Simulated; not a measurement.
Values for one crystal, relaxed and computed with PBE in a plane-wave PAW code; other levels are named.

| Item | Result |
|---|---|
| Volume per atom | 32.91 Å³ |
| Band gap | 0.05 eV (direct) |
| Pressure derivative B′ | 4.4 |
| Bulk modulus (Birch–Murnaghan fit) | 40.2 GPa |
| Valence-band maximum | at L |
| Formation energy from the elements (no fitted shifts) | -288 meV/atom |
| HSE06 gap on the PBE cell | 0.30 eV |

Problem. Which of these materials gives this?
A. SiO2, CdI2 type
B. SnTe, rock salt
C. KTaO3, cubic perovskite
D. LiBr, rock salt

Solution. B, SnTe, rock salt

Space group Fm-3m (rock salt). Symmetry was held in the PBE relaxation. The references are the lowest solids computed at this level, not always the standard phases. Spin–orbit coupling is left out wherever it is not named.

Potentials: the later of the program's two PAW sets.
